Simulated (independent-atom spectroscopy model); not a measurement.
# X-ray reflectivity of WO₃ / Si

Simulated: specular X-ray reflectivity by Parratt recursion with Névot-Croce roughness and Henke factors; no beam divergence or background; θ is the grazing angle of incidence, not 2θ. Photon energy 8047.8 eV; layers from the top.

```csv
layer,density (g/cm³),thickness (nm),roughness of its top (nm)
WO₃,6.66,9.55,0.33
Si,2.33,substrate,0.88
```

(θ (°), log₁₀ R): (0.100, -0.02), (0.150, -0.03), (0.200, -0.04), (0.250, -0.13), (0.300, -0.25), (0.350, -0.45), (0.400, -0.73), (0.450, -1.14), (0.500, -1.69), (0.550, -2.35), (0.600, -2.50), (0.650, -2.29), (0.700, -2.22), (0.750, -2.28), (0.800, -2.42), (0.850, -2.66), (0.900, -2.97), (0.950, -3.29), (1.000, -3.43), (1.050, -3.37), (1.100, -3.29), (1.150, -3.28), (1.200, -3.34), (1.250, -3.46), (1.300, -3.63), (1.350, -3.82), (1.400, -3.97), (1.450, -4.04), (1.500, -4.05), (1.550, -4.05), (1.600, -4.07), (1.650, -4.13), (1.700, -4.22), (1.750, -4.33), (1.800, -4.43), (1.850, -4.52), (1.900, -4.58), (1.950, -4.63), (2.000, -4.67), (2.050, -4.71)

The reflectivity stays below one half from 0.35° on. Away from its ends the grid shows 2 minima deeper than 0.02 in log₁₀ R, and log₁₀ R is -4.7 at 2.05°.
